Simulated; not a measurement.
AlRh:
```cif
data_AlRh
_chemical_formula_sum 'Al1 Rh1'
_space_group_name_H-M_alt 'Pm-3m'
_space_group_IT_number 221
_space_group_name_Hall '-P 4 2 3'
_cell_length_a 2.97153
_cell_length_b 2.97153
_cell_length_c 2.97153
_cell_angle_alpha 90.000
_cell_angle_beta 90.000
_cell_angle_gamma 90.000
loop_
_atom_site_label
_atom_site_type_symbol
_atom_site_symmetry_multiplicity
_atom_site_Wyckoff_symbol
_atom_site_fract_x
_atom_site_fract_y
_atom_site_fract_z
_atom_site_occupancy
Al1 Al 1 b 0.50000 0.50000 0.50000 1
Rh1 Rh 1 a 0.00000 0.00000 0.00000 1
```

Relaxed with PBEsol.

Question: Decompose the optical modes at the zone centre into irreducible representations, and say which are infrared and Raman allowed.

Answer: Point group m-3m: Γ_opt = T1u. Infrared: T1u. Raman: none.

Question: Assign frequencies (DFPT, PBEsol in a plane-wave PAW code).

Answer: T1u 289 cm⁻¹.

The cell is a constructed one: a structure type filled with these elements; the Crystallography Open Database copy checked does not list it. Whether it is the stable phase at ambient conditions was not checked. Symmetry was held in the PBEsol relaxation; of distortions, only those at the zone centre were tested. No spin polarisation was allowed. As this level gives no gap, phonon frequencies hold no LO–TO term and depend on the k-mesh and smearing (Fermi–Dirac, 0.1 eV here).

Potentials: the earlier of the program's two PAW sets. The files were generated under PBE; for other functionals the program regenerates the frozen cores, and for LDA and PBEsol the local potential too.
